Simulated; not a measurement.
TaRh$_{3}$ (Cu3Au type, Pm-3m) under volume change, PBE (plane waves, PAW), scaled uniformly.

```json
[
 {"V (Å³/atom)": "13.410", "E − E(relaxed) (meV/atom)": "117.2", "P (GPa)": "31.01"},
 {"V (Å³/atom)": "13.852", "E − E(relaxed) (meV/atom)": "48.9", "P (GPa)": "18.83"},
 {"V (Å³/atom)": "14.294", "E − E(relaxed) (meV/atom)": "11.5", "P (GPa)": "8.60"},
 {"V (Å³/atom)": "14.736", "E − E(relaxed) (meV/atom)": "0.0", "P (GPa)": "-0.01"},
 {"V (Å³/atom)": "15.178", "E − E(relaxed) (meV/atom)": "10.3", "P (GPa)": "-7.24"},
 {"V (Å³/atom)": "15.620", "E − E(relaxed) (meV/atom)": "38.9", "P (GPa)": "-13.31"},
 {"V (Å³/atom)": "16.062", "E − E(relaxed) (meV/atom)": "82.9", "P (GPa)": "-18.39"}
]
```

Problem. What does a third-order Birch–Murnaghan fit give for V₀, B₀ and B′?

Solution. V₀ = 14.74 Å³/atom, B₀ = 262 GPa, B′ = 4.8.

The workflow started from an entry of the Crystallography Open Database (COD). Whether it is the stable phase at ambient conditions was not checked. The cell was relaxed with PBE under the symmetry of its start; its stability against distortions is not shown here. The run is not spin-polarised. Spin–orbit coupling is left out wherever it is not named.

Potentials: the later of the program's two PAW sets.
